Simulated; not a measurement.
hypothetical InSb (rock salt)

```
InSb
1.0
    0.00000     3.01730     3.01730
    3.01730     0.00000     3.01730
    3.01730     3.01730     0.00000
Sb In
1 1
Direct
  0.00000   0.00000   0.00000
  0.50000   0.50000   0.50000
```

The slice is a {100} plane (indices of the conventional cell) through the point (0.500, 0.500, 0.500) (fractional), spanned by u = [100] and v = [0 1 -1] in vectors of this cell: u (4.27 Å) and v (4.27 Å, at 90° to u). It covers one period; positions are fractions (u, v).

Method: PBEsol (plane waves to 420 eV, PAW, scalar-relativistic). k mesh 13×13×13. These are valence fields of a PAW run, semicore shells included where kept as valence: close to a nucleus they are smooth pseudo fields. InSb was placed on the rocksalt prototype; in this space group it isn't among the measured cells at hand, so it is a hypothetical phase, unless it forms under other conditions; the measured ambient cells at hand have space group No. 216. InSb was relaxed with its symmetry unable to fall. Spin-orbit coupling is left out, though Sb is heavy.

The ELF has a maximum in the middle third of the Sb–In line. Where, and how high?

0.56, 1.4 Å from Sb.

What is the ELF at the density minimum of the shortest Sb–In line in this plane (3.02 Å)?

0.4.

What is the valence density on the shortest Sb–In line in this plane (3.02 Å), at its minimum between the atoms?

0.24 e/Å³.

Sketch the electrostatic potential energy of an electron, from the cell's mean on this plane as a map.


```
|xxxxxxx025789999987520xxxxxx|
|xxxxxxx035789999987530xxxxxx|
|xxxxxx00367888888876300xxxxx|
|xxxxxx02467777777776420xxxxx|
|xxxxx0135565555555655310xxxx|
|xxx00134544321012344543100xx|
|0000234442000000000244432000|
|223345542000xxxxx00024554332|
|5556654200xxxxxxxxx002456655|
|777776400xxxxxxxxxxx00467777|
|888875300xxxxxxxxxxx00357888|
|99987520xxxxxxxxxxxxx0257899|
|99987510xxxxxxxxxxxxx0157899|
|99987500xxxxxxxxxxxxx0057899|
|99987510xxxxxxxxxxxxx0157899|
|99987520xxxxxxxxxxxxx0257899|
|888875300xxxxxxxxxxx00357888|
|777776400xxxxxxxxxxx00467777|
|5556654200xxxxxxxxx002456655|
|223345542000xxxxx00024554332|
|0000234442000000000244432000|
|xxx00134544321012344543100xx|
|xxxxx0135565555555655310xxxx|
|xxxxxx02467777777776420xxxxx|
|xxxxxx00367888888876300xxxxx|
|xxxxxxx035789999987530xxxxxx|
|xxxxxxx025789999987520xxxxxx|
|xxxxxxx025789999987520xxxxxx|
```
Scale: ten equal steps from -1.00 (start of '0') to 7.26 (end of '9'), in the order '0123456789'. Values: electrostatic potential energy of an electron, from the cell's mean, in eV. The map has 28 points along u (one character each, u = 0 at the left) and 28 along v (v = 0 in the bottom row). Points within 1 Å of a nucleus are blanked (x), as the pseudised field means little there. Values under -1 eV are set to -1. The zero, the cell's mean, hangs on the PAW cores.
